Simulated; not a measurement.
The relaxed structure here is a generated cell of GaIr: the first start was made by a random draw of sites in a space group, and the end was not matched to a known phase here, so it may be hypothetical.

One stationary structure of GaIr. The numbers are results of PBEsol (plane waves to 420 eV, PAW, scalar-relativistic), not measurements.

```
CELL_PARAMETERS angstrom
      5.37768     0.00000     0.00000
     -2.68884     4.65721     0.00000
      0.00000     0.00000     4.04091
ATOMIC_POSITIONS crystal
  Ga 0.33333 0.66667 0.50000
  Ga 0.66667 0.33333 0.50000
  Ga 0.00000 0.00000 0.00000
  Ir 0.50000 0.00000 0.00000
  Ir 0.00000 0.50000 0.00000
  Ir 0.50000 0.50000 0.00000
```

**Question.** Find the space group and the Wyckoff positions (tolerance 0.01 Å).

**Answer.** Space group P6/mmm (No. 191); a = b = 5.3777 Å, c = 4.0409 Å, α = β = 90.00°, γ = 120.00°

```tsv
atom	site	symmetry	x	y	z
Ga	2d	-6m2	0.3333	0.6667	0.5000
Ga	1a	6/mmm	0.0000	0.0000	0.0000
Ir	3f	mmm	0.0000	0.5000	0.0000
```

This is the AFLOW prototype AB_hP6_191_f_ad (B35, as in CoSn).

**Question.** Give the shortest distances between elements (the closest pairs, up to four, under 3.6 Å).

**Answer.** Ga–Ir 2.55 Å; Ir–Ir 2.69 Å; Ga–Ga 3.10 Å.

```yaml
volume_per_atom: 16.87 Å³
band_gap: zero (metallic)
Density of states at the Fermi level: about 0.88 states/eV/atom (0.05 eV Fermi–Dirac broadening, 10×10×12 k-mesh)
```

No spin polarisation in the result.

The run could not lose the symmetry of its start, so the end can be a saddle point.
